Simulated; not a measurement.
Input:

GdGa2:
```yaml
crystal:
  lattice:
    - [4.18711, 0.00000, 0.00000]
    - [0.00000, 4.19317, 0.00000]
    - [0.00000, 0.00000, 7.27200]
  atoms:
    - { symbol: Gd, position: [0.00000, 0.00000, 0.00000] }
    - { symbol: Ga, position: [0.50000, 0.50000, 0.83323] }
    - { symbol: Ga, position: [0.50000, 0.50000, 0.16677] }
    - { symbol: Gd, position: [0.00000, 0.50000, 0.50000] }
    - { symbol: Ga, position: [0.50000, 0.00000, 0.33323] }
    - { symbol: Ga, position: [0.50000, 0.00000, 0.66677] }
```
The run is spin-polarised.

This is the r²SCAN-relaxed structure.

All from the unnamed program at the r²SCAN level (PAW), unless another level is named. Predict the magnetic order.

antiferromagnetic.

Space group Cmmm for the relaxed cell shown; P6/mmm for the structure it started from. The workflow started from a Materials Project entry (that database holds measured and hypothetical structures alike); the Crystallography Open Database files this formula in space group No. 191, but the cells were not matched. Its standing as an ambient phase is unchecked. The r²SCAN relaxation kept the symmetry of its start, as lowered by the spin order; its stability against distortions is not shown here. Magnetic state: antiferromagnetic, chosen from 4 collinear starts compared on coarse meshes (ties went to the first, and starts can fall back to one state), not a proven ground state. Caveat: open 4f shells can settle in a state that is not the lowest. Other orbital occupations within this spin state were not tried. No Hubbard U is applied. Spin–orbit coupling is left out wherever it is not named.

Potentials: the later of the program's two PAW sets.
